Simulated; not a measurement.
Values for one crystal, relaxed and computed with an electronic-structure code at the PBE level (PAW); other levels are named.

| Property | Result |
|---|---|
| Volume per atom | 11.62 Å³ |
| Electronic character | metallic (no gap) |
| Formation energy from the elements (no fitted shifts) | 0.43 eV/atom |
| Bulk modulus (Birch–Murnaghan fit) | 155 GPa |
| Pressure derivative B′ | 3.9 |
| Density of states at the Fermi level | 0.11 states/eV per atom (mean over ±0.08 eV) |

**Question.** Pick the material that matches.
(A) Si2W, fluorite or antifluorite type
(B) SiC2, P4_2/mmc (Si on 2e, C on 4i)
(C) V3Si, Fm-3m (Si on 4a, V on 4b, V on 8c)
(D) WC, rock salt

**Answer.** B, SiC2, P4_2/mmc (Si on 2e, C on 4i)

The start of the workflow was typed in or built on a structure type; neither database checked (COD, Materials Project) lists it. Whether it is the stable phase at ambient conditions was not checked. The cell was relaxed with PBE under the symmetry of its start; whether a distortion lowers the energy is not shown. Its formation energy is positive at this level, so the cell may be metastable or incomplete. The references are the lowest solids computed at this level, not always the standard phases.

Potentials: the later of the program's two PAW sets.
